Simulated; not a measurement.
Relaxed structures of TaS₂ for which phonons were computed (DFPT at Γ and, for small cells, zone-boundary points). Computed with PBEsol (plane waves to 420 eV, PAW, scalar-relativistic).

```tsv
structure	E − E(R3m, hR3, non-magnetic) (eV/atom)	V (Å³/atom)
Pnnm, oP6, AFLOW prototype AB2_oP6_58_a_g (as in Fe2C), non-magnetic	0.16	18.97
P2₁/c, mP12, AFLOW prototype A2B_mP12_14_2e_e (C43, as in ZrO2), non-magnetic	0.24	18.04
Pnma, oP12, non-magnetic	0.33	16.05
```

**Question.** Which of them are dynamically unstable at the sampled points?

**Answer.** 
- Pnnm, oP6, AFLOW prototype AB2_oP6_58_a_g (as in Fe2C), non-magnetic: nothing beyond 15i cm⁻¹
- P2₁/c, mP12, AFLOW prototype A2B_mP12_14_2e_e (C43, as in ZrO2), non-magnetic: nothing beyond 15i cm⁻¹
- Pnma, oP12, non-magnetic: weakly unstable, which may be the coarse k-mesh's doing, lowest mode about 50i cm⁻¹

The lowest structure calculated, R3m, hR3, non-magnetic, is not among these; it lies 0.16 eV/atom below the lowest of them.  4 generated cells of layers, chains or molecules, poorly bound without dispersion, are left out. Each run could gain symmetry but not lose that of its start, so entries can be saddle points. All of these are generated cells (placed on structure types, drawn at random, substituted or restacked) that were not matched to a known phase here. Each structure is listed in the lowest spin state found for it. Energies are at zero temperature and pressure, without zero-point motion. The runs use different k-meshes, so differences are rounded accordingly. No spin polarisation in the result.
